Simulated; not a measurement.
Cu started in the widest void in zincblende InP, 65 atoms, charge 0

A calculation with the program (PAW, plane waves); the settings stand in the input.

The input as it was run:

```yaml
crystal:
  lattice:
    - [11.756020, 0.000000, 0.000000]
    - [0.000000, 11.756020, 0.000000]
    - [0.000000, 0.000000, 11.756020]
  atoms:
    - { symbol: In, position: [0.001584, 0.000939, 0.001087] }
    - { symbol: In, position: [0.002000, 0.001394, 0.502521] }
    - { symbol: In, position: [0.002024, 0.502390, 0.001544] }
    - { symbol: In, position: [0.000840, 0.500567, 0.500704] }
    - { symbol: In, position: [0.502979, 0.001376, 0.001532] }
    - { symbol: In, position: [0.501206, 0.000186, 0.500710] }
    - { symbol: In, position: [0.501198, 0.500580, 0.000337] }
    - { symbol: In, position: [0.503219, 0.502632, 0.502767] }
    - { symbol: In, position: [0.252332, 0.251748, 0.996133] }
    - { symbol: In, position: [0.252796, 0.252272, 0.506647] }
    - { symbol: In, position: [0.252521, 0.751763, 0.001541] }
    - { symbol: In, position: [0.252400, 0.751565, 0.503343] }
    - { symbol: In, position: [0.752349, 0.251952, 0.001531] }
    - { symbol: In, position: [0.752150, 0.251786, 0.503350] }
    - { symbol: In, position: [0.752131, 0.751561, 0.001944] }
    - { symbol: In, position: [0.752263, 0.751696, 0.501769] }
    - { symbol: In, position: [0.252332, 0.996002, 0.251871] }
    - { symbol: In, position: [0.252513, 0.001399, 0.751873] }
    - { symbol: In, position: [0.252808, 0.506523, 0.252382] }
    - { symbol: In, position: [0.252405, 0.503223, 0.751677] }
    - { symbol: In, position: [0.752350, 0.001389, 0.252100] }
    - { symbol: In, position: [0.752136, 0.001793, 0.751649] }
    - { symbol: In, position: [0.752145, 0.503225, 0.251935] }
    - { symbol: In, position: [0.752269, 0.501636, 0.751786] }
    - { symbol: In, position: [0.996607, 0.251751, 0.251900] }
    - { symbol: In, position: [0.002013, 0.251945, 0.751874] }
    - { symbol: In, position: [0.002004, 0.751762, 0.252064] }
    - { symbol: In, position: [0.002415, 0.751563, 0.751656] }
    - { symbol: In, position: [0.507116, 0.252239, 0.252371] }
    - { symbol: In, position: [0.503815, 0.251804, 0.751661] }
    - { symbol: In, position: [0.503819, 0.751574, 0.251944] }
    - { symbol: In, position: [0.502241, 0.751680, 0.751791] }
    - { symbol: P, position: [0.128945, 0.128373, 0.128487] }
    - { symbol: P, position: [0.126683, 0.126075, 0.627517] }
    - { symbol: P, position: [0.126680, 0.627397, 0.126211] }
    - { symbol: P, position: [0.126631, 0.625810, 0.625942] }
    - { symbol: P, position: [0.627985, 0.126076, 0.126209] }
    - { symbol: P, position: [0.626401, 0.126046, 0.625945] }
    - { symbol: P, position: [0.626409, 0.625808, 0.126170] }
    - { symbol: P, position: [0.627807, 0.627204, 0.627329] }
    - { symbol: P, position: [0.375020, 0.374434, 0.129317] }
    - { symbol: P, position: [0.378477, 0.377877, 0.627969] }
    - { symbol: P, position: [0.378707, 0.875545, 0.126071] }
    - { symbol: P, position: [0.377246, 0.876893, 0.627474] }
    - { symbol: P, position: [0.876143, 0.378114, 0.126067] }
    - { symbol: P, position: [0.877485, 0.376655, 0.627461] }
    - { symbol: P, position: [0.877393, 0.876814, 0.127557] }
    - { symbol: P, position: [0.877138, 0.876529, 0.627151] }
    - { symbol: P, position: [0.375010, 0.129196, 0.374576] }
    - { symbol: P, position: [0.378714, 0.125940, 0.875671] }
    - { symbol: P, position: [0.378485, 0.627838, 0.378001] }
    - { symbol: P, position: [0.377256, 0.627344, 0.877020] }
    - { symbol: P, position: [0.876142, 0.125947, 0.378231] }
    - { symbol: P, position: [0.877400, 0.127424, 0.876930] }
    - { symbol: P, position: [0.877484, 0.627335, 0.376796] }
    - { symbol: P, position: [0.877140, 0.627015, 0.876671] }
    - { symbol: P, position: [0.129787, 0.374431, 0.374539] }
    - { symbol: P, position: [0.126533, 0.378121, 0.875671] }
    - { symbol: P, position: [0.126531, 0.875546, 0.378245] }
    - { symbol: P, position: [0.128036, 0.876791, 0.876923] }
    - { symbol: P, position: [0.628437, 0.377881, 0.378014] }
    - { symbol: P, position: [0.627933, 0.376648, 0.877003] }
    - { symbol: P, position: [0.627935, 0.876880, 0.376775] }
    - { symbol: P, position: [0.627623, 0.876540, 0.876657] }
    - { symbol: Cu, position: [0.251733, 0.251184, 0.251304], spin: 1 }
  symmetry: { detect: false }
kpoints:
  mp_grid: { grid: [1, 1, 1], shift: [0.25, 0.25, 0.25] }
hamiltonian:
  xc: pbesol
magnetization:
  spin_polarized: true
scf:
  occupations: { method: fermi_dirac, width: 0.01 }
neb:
  images: 5
  f_tol: 0.06
  max_iterations: 90
  relax_end_points: true
  final_atoms:
    - { symbol: In, position: [0.001584, 0.000939, 0.001087] }
    - { symbol: In, position: [0.002000, 0.001394, 0.502521] }
    - { symbol: In, position: [0.002024, 0.502390, 0.001544] }
    - { symbol: In, position: [0.000840, 0.500567, 0.500704] }
    - { symbol: In, position: [0.502979, 0.001376, 0.001532] }
    - { symbol: In, position: [0.501206, 0.000186, 0.500710] }
    - { symbol: In, position: [0.501198, 0.500580, 0.000337] }
    - { symbol: In, position: [0.503219, 0.502632, 0.502767] }
    - { symbol: In, position: [0.252332, 0.251748, 0.996133] }
    - { symbol: In, position: [0.252796, 0.252272, 0.506647] }
    - { symbol: In, position: [0.252521, 0.751763, 0.001541] }
    - { symbol: In, position: [0.252400, 0.751565, 0.503343] }
    - { symbol: In, position: [0.752349, 0.251952, 0.001531] }
    - { symbol: In, position: [0.752150, 0.251786, 0.503350] }
    - { symbol: In, position: [0.752131, 0.751561, 0.001944] }
    - { symbol: In, position: [0.752263, 0.751696, 0.501769] }
    - { symbol: In, position: [0.252332, 0.996002, 0.251871] }
    - { symbol: In, position: [0.252513, 0.001399, 0.751873] }
    - { symbol: In, position: [0.252808, 0.506523, 0.252382] }
    - { symbol: In, position: [0.252405, 0.503223, 0.751677] }
    - { symbol: In, position: [0.752350, 0.001389, 0.252100] }
    - { symbol: In, position: [0.752136, 0.001793, 0.751649] }
    - { symbol: In, position: [0.752145, 0.503225, 0.251935] }
    - { symbol: In, position: [0.752269, 0.501636, 0.751786] }
    - { symbol: In, position: [0.996607, 0.251751, 0.251900] }
    - { symbol: In, position: [0.002013, 0.251945, 0.751874] }
    - { symbol: In, position: [0.002004, 0.751762, 0.252064] }
    - { symbol: In, position: [0.002415, 0.751563, 0.751656] }
    - { symbol: In, position: [0.507116, 0.252239, 0.252371] }
    - { symbol: In, position: [0.503815, 0.251804, 0.751661] }
    - { symbol: In, position: [0.503819, 0.751574, 0.251944] }
    - { symbol: In, position: [0.502241, 0.751680, 0.751791] }
    - { symbol: P, position: [0.128945, 0.128373, 0.128487] }
    - { symbol: P, position: [0.126683, 0.126075, 0.627517] }
    - { symbol: P, position: [0.126680, 0.627397, 0.126211] }
    - { symbol: P, position: [0.126631, 0.625810, 0.625942] }
    - { symbol: P, position: [0.627985, 0.126076, 0.126209] }
    - { symbol: P, position: [0.626401, 0.126046, 0.625945] }
    - { symbol: P, position: [0.626409, 0.625808, 0.126170] }
    - { symbol: P, position: [0.627807, 0.627204, 0.627329] }
    - { symbol: P, position: [0.375020, 0.374434, 0.129317] }
    - { symbol: P, position: [0.378477, 0.377877, 0.627969] }
    - { symbol: P, position: [0.378707, 0.875545, 0.126071] }
    - { symbol: P, position: [0.377246, 0.876893, 0.627474] }
    - { symbol: P, position: [0.876143, 0.378114, 0.126067] }
    - { symbol: P, position: [0.877485, 0.376655, 0.627461] }
    - { symbol: P, position: [0.877393, 0.876814, 0.127557] }
    - { symbol: P, position: [0.877138, 0.876529, 0.627151] }
    - { symbol: P, position: [0.375010, 0.129196, 0.374576] }
    - { symbol: P, position: [0.378714, 0.125940, 0.875671] }
    - { symbol: P, position: [0.378485, 0.627838, 0.378001] }
    - { symbol: P, position: [0.377256, 0.627344, 0.877020] }
    - { symbol: P, position: [0.876142, 0.125947, 0.378231] }
    - { symbol: P, position: [0.877400, 0.127424, 0.876930] }
    - { symbol: P, position: [0.877484, 0.627335, 0.376796] }
    - { symbol: P, position: [0.877140, 0.627015, 0.876671] }
    - { symbol: P, position: [0.129787, 0.374431, 0.374539] }
    - { symbol: P, position: [0.126533, 0.378121, 0.875671] }
    - { symbol: P, position: [0.126531, 0.875546, 0.378245] }
    - { symbol: P, position: [0.128036, 0.876791, 0.876923] }
    - { symbol: P, position: [0.628437, 0.377881, 0.378014] }
    - { symbol: P, position: [0.627933, 0.376648, 0.877003] }
    - { symbol: P, position: [0.627935, 0.876880, 0.376775] }
    - { symbol: P, position: [0.627623, 0.876540, 0.876657] }
    - { symbol: Cu, position: [0.376733, 0.376184, 0.376304], spin: 1 }
```

Started with:

```sh
dft run in.yaml --threads 4 --pin off --max-ram 42750MiB --runs-dir r --events-out ev --progress --plain --backend cuda --devices 0, --max-vram 37GiB
```

The end of the output:

```
  atom  36  P      0.00059974    -0.00075047    -0.00047620
  atom  37  P     -0.00019071    -0.00054316    -0.00074899
  atom  38  P     -0.00096944     0.00127253    -0.00036093
  atom  39  P     -0.00057743    -0.00098690     0.00088207
  atom  40  P      0.00048426     0.00007008     0.00026829
  atom  41  P      0.00044840     0.00035521     0.00319428
  atom  42  P      0.00029085    -0.00004778    -0.00183519
  atom  43  P      0.00028195    -0.00013543    -0.00099493
  atom  44  P     -0.00050684     0.00011747     0.00098046
  atom  45  P     -0.00019707     0.00014878    -0.00110896
  atom  46  P     -0.00016291    -0.00012397     0.00095398
  atom  47  P     -0.00021140     0.00020185    -0.00074258
  atom  48  P     -0.00083945    -0.00142107     0.00063616
  atom  49  P      0.00027803     0.00333279     0.00048219
  atom  50  P      0.00043842    -0.00085486    -0.00013688
  atom  51  P      0.00034410    -0.00202014    -0.00014293
  atom  52  P     -0.00032599     0.00083199    -0.00010153
  atom  53  P     -0.00019128    -0.00061118    -0.00031027
  atom  54  P     -0.00014322    -0.00049234     0.00012557
  atom  55  P     -0.00012378     0.00068655    -0.00010487
  atom  56  P     -0.00098782     0.00014985    -0.00096803
  atom  57  P      0.00303984     0.00052866     0.00031306
  atom  58  P     -0.00120098     0.00034715    -0.00006298
  atom  59  P     -0.00100478    -0.00009361     0.00042124
  atom  60  P     -0.00052795    -0.00021271    -0.00012476
  atom  61  P     -0.00184033     0.00015931     0.00010264
  atom  62  P      0.00085374    -0.00040790    -0.00002108
  atom  63  P      0.00068805    -0.00020413    -0.00061925
  atom  64  P      0.00058544    -0.00091202    -0.00108536
  atom  65  Cu    -0.00128719    -0.00110286    -0.00118290
  max |Σ_I F_I| component: 3.02e-6 eV/Å
End of that report.
Error: Image 6 of the NEB, an end point, was to be relaxed (`neb.relax_end_points`), and it is not shown to lie in another minimum than the other end point. Relax both end points, each by itself: where they come to one geometry there is no path between them; else run the band between what they come to
```

Timing: the PBEsol path search behind this (65 atoms in its input) lasted 90 s of wall time on one NVIDIA H100 GPU, with 4 threads of AMD EPYC 7R13. The host was shared, so the time is rough. The program was a development build.
